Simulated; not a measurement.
WO3 (space group Pbcm)

```
WO3
1.0
    3.88590     0.00000     0.00000
    0.00000     7.65675     0.00000
    0.00000     0.00000     7.47658
W O
4 12
Direct
  0.94380   0.97280   0.75000
  0.05620   0.02720   0.25000
  0.94380   0.52720   0.25000
  0.05620   0.47280   0.75000
  0.99393   0.75951   0.25000
  0.00607   0.24049   0.75000
  0.99393   0.74049   0.75000
  0.00607   0.25951   0.25000
  0.51085   0.01163   0.25000
  0.48915   0.98837   0.75000
  0.51085   0.48837   0.75000
  0.48915   0.51163   0.25000
  0.00000   0.00000   0.50000
  0.00000   0.00000   0.00000
  0.00000   0.50000   0.50000
  0.00000   0.50000   0.00000
```

This relaxed cell (volume V₀) is scaled evenly in all directions, its shape held. The atoms relax within the cell's symmetry.

These are PBEsol (plane waves to 420 eV, PAW, scalar-relativistic) values and carry that method's errors. k mesh 7×4×4 (Γ-centred), Fermi-Dirac smearing 0.05 eV. E stands for the smeared free energy. Compression counts positive. With the shape held, the modulus is that of even scaling; a crystal free to change shape is softer. Spin-orbit coupling is left out, though W is heavy. This structure of WO3 comes from the Materials Project and wasn't matched to a measured cell, so whether it has been observed is unchecked; the measured ambient cells at hand have space group No. 2 or 14 or 129. WO3 is run without spin polarisation. WO3 was relaxed with its symmetry unable to fall. ΔE is measured from the relaxed starting cell.

```
V/V₀   ΔE (meV/atom)  P (GPa)
-----  -------------  -------
0.840          272.3     45.5
0.880          141.2     30.5
0.920           57.6     18.0
0.960           13.2      7.9
1.000            0.0      0.0
1.040           10.9     -6.0
1.080           39.5    -10.3
1.120           80.7    -13.3
1.160          130.6    -15.3
```

Summary:

The pressure at the smallest volume is 45.5 GPa and the energy cost of the largest compression is 272.3 meV/atom. The energy cost of the largest expansion is 130.6 meV/atom and the bulk modulus at fixed cell shape B₀ (third-order Birch-Murnaghan fit) is 165 GPa. The pressure derivative B₀′ (fit) is 5.6. The equilibrium volume of the fit comes out as 13.92 Å³/atom and the pressure for 5 % compression (fit) is 9.8 GPa.

The 9 points together took roughly 26 core-minutes.

(A scan under strain: stresses follow from slopes of the energy per volume, elastic moduli from its curvatures.)
